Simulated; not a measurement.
Na$_{2}$S:
```
Na2S
1.0
    4.62859     0.00000     0.00000
   -2.31430     4.00848     0.00000
    0.00000     0.00000     6.49917
S Na
2 4
Cartesian
  0.00000   2.67232   1.62479
  2.31430   1.33616   4.87438
  0.00000   0.00000   0.00000
  0.00000   0.00000   3.24958
  2.31430   1.33616   1.62479
  0.00000   2.67232   4.87438
```

Relaxed with r²SCAN.

Task: Give charges and volumes of the independent atoms from Bader basins, r²SCAN in a plane-wave PAW code.

Result: 

```
atom  Bader charge (e)  Bader volume (Å³)
----  ----------------  -----------------
S1               -1.66               40.9
Na3              +0.84               10.2
Na5              +0.82                9.2
```

Space group P6_3/mmc. The workflow started from an entry of the Crystallography Open Database (COD), which files this formula under 2 space groups. Its standing as an ambient phase is unchecked. Symmetry was held in the r²SCAN relaxation; whether a distortion lowers the energy is not shown. The volume moved by -34 % from the start of the relaxation. The volume fell by over 15 % from the filed cell, which may lack light atoms or belong to other conditions.

Potentials: the later of the program's two PAW sets.
